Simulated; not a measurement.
A relaxation computed with an electronic-structure code, from input to last step.

```yaml
crystal:
  lattice:
    - [6.5520478025, 0.0, 0.0]
    - [0.0, -6.5520478025, 0.0]
    - [0.0, 0.0, -6.5520478025]
  atoms:
    - { symbol: Ga, position: [0.25, 0.25, 0.25] }
    - { symbol: Ge, position: [0.75, 0.75, 0.25] }
    - { symbol: Ga, position: [0.75, 0.25, 0.75] }
    - { symbol: Ge, position: [0.25, 0.75, 0.75] }
    - { symbol: Bi, position: [0.0, 1.0, 1.0] }
    - { symbol: Bi, position: [0.5, 0.5, 1.0] }
    - { symbol: Bi, position: [0.5, 1.0, 0.5] }
    - { symbol: Bi, position: [0.0, 0.5, 0.5] }
basis:
  ecutwfc: 420
kpoints:
  mp_grid: { grid: [6, 6, 6] }
hamiltonian:
  xc: pbe
scf:
  occupations: { method: gaussian, width: 0.1 }
output:
  forces: true
  stress: true
  eigenvalues: true
relax:
  adjacent_minimum: "off"
  f_tol: 0.015
  max_steps: 60
  cell: { stress_tol: 0.15 }
```

```bash
dft run input.yaml --threads 1 --pin off --max-ram 2560MiB --backend cpu --events-out ev --progress --plain --runs-dir out
```

All numbers below come from an electronic-structure code, DFT PBE, scalar-relativistic, plane waves, PAW.

Of 5 frames 4 are shown, positions in Å and forces in eV/Å; the SCF threshold varies from step to step. Steps run on the plane waves of an earlier cell, with a Pulay correction in the pressure. The basis is chosen afresh for the last frame, the zero of the energies, and at times for earlier ones too; energy and pressure step there, also at an unchanged geometry.

```xyz
8
Lattice="6.5520 0.0000 0.0000 0.0000 -6.5520 0.0000 0.0000 0.0000 -6.5520" Properties=species:S:1:pos:R:3:forces:R:3 pbc="T T T" step=1 free_energy_over_end_meV_per_atom=1.52 pressure_GPa=0.21
Ga    1.6380   -1.6380   -1.6380    0.0000    0.0000    0.0000
Ge    4.9140   -4.9140   -1.6380    0.0000    0.0000    0.0000
Ga    4.9140   -1.6380   -4.9140    0.0000    0.0000    0.0000
Ge    1.6380   -4.9140   -4.9140    0.0000    0.0000    0.0000
Bi    0.0000   -6.5520   -6.5520    0.0000   -0.1151    0.0000
Bi    3.2760   -3.2760   -6.5520    0.0000    0.1151    0.0000
Bi    3.2760   -6.5520   -3.2760    0.0000   -0.1151    0.0000
Bi    0.0000   -3.2760   -3.2760    0.0000    0.1151    0.0000
8
Lattice="6.6098 0.0000 0.0000 0.0000 -6.4972 0.0000 0.0000 0.0000 -6.6098" Properties=species:S:1:pos:R:3:forces:R:3 pbc="T T T" step=2 free_energy_over_end_meV_per_atom=1.00 pressure_GPa=-0.18
Ga    1.6524   -1.6243   -1.6524    0.0000    0.0000    0.0000
Ge    4.9573   -4.8729   -1.6524    0.0000    0.0000    0.0000
Ga    4.9573   -1.6243   -4.9573    0.0000    0.0000    0.0000
Ge    1.6524   -4.8729   -4.9573    0.0000    0.0000    0.0000
Bi    0.0000   -6.5350   -6.6098    0.0000    0.1344    0.0000
Bi    3.3049   -3.2108   -6.6098    0.0000   -0.1344    0.0000
Bi    3.3049   -6.5350   -3.3049    0.0000    0.1344    0.0000
Bi    0.0000   -3.2108   -3.3049    0.0000   -0.1344    0.0000
8
Lattice="6.6067 0.0000 0.0000 0.0000 -6.4782 0.0000 0.0000 0.0000 -6.6067" Properties=species:S:1:pos:R:3:forces:R:3 pbc="T T T" step=3 free_energy_over_end_meV_per_atom=0.11 pressure_GPa=-0.03
Ga    1.6517   -1.6196   -1.6517    0.0000    0.0000    0.0000
Ge    4.9551   -4.8587   -1.6517    0.0000    0.0000    0.0000
Ga    4.9551   -1.6196   -4.9551    0.0000    0.0000    0.0000
Ge    1.6517   -4.8587   -4.9551    0.0000    0.0000    0.0000
Bi    0.0000   -6.4969   -6.6067    0.0000    0.0187    0.0000
Bi    3.3034   -3.2204   -6.6067    0.0000   -0.0187    0.0000
Bi    3.3034   -6.4969   -3.3034    0.0000    0.0187    0.0000
Bi    0.0000   -3.2204   -3.3034    0.0000   -0.0187    0.0000
8
Lattice="6.6165 0.0000 0.0000 0.0000 -6.4532 0.0000 0.0000 0.0000 -6.6165" Properties=species:S:1:pos:R:3:forces:R:3 pbc="T T T" step=5 free_energy_over_end_meV_per_atom=0.00 pressure_GPa=0.00
Ga    1.6541   -1.6133   -1.6541    0.0000    0.0000    0.0000
Ge    4.9623   -4.8399   -1.6541    0.0000    0.0000    0.0000
Ga    4.9623   -1.6133   -4.9623    0.0000    0.0000    0.0000
Ge    1.6541   -4.8399   -4.9623    0.0000    0.0000    0.0000
Bi    0.0000   -6.4681   -6.6165    0.0000   -0.0012    0.0000
Bi    3.3082   -3.2117   -6.6165    0.0000    0.0012    0.0000
Bi    3.3082   -6.4681   -3.3082    0.0000   -0.0012    0.0000
Bi    0.0000   -3.2117   -3.3082    0.0000    0.0012    0.0000
```

Time: 3.4 min on 1 thread of Intel(R) Xeon(R) 6975P-C (Granite Rapids) (shared host), peak memory 0.87 GiB.

Spin–orbit coupling is left out, which can shift energies with elements as heavy as these.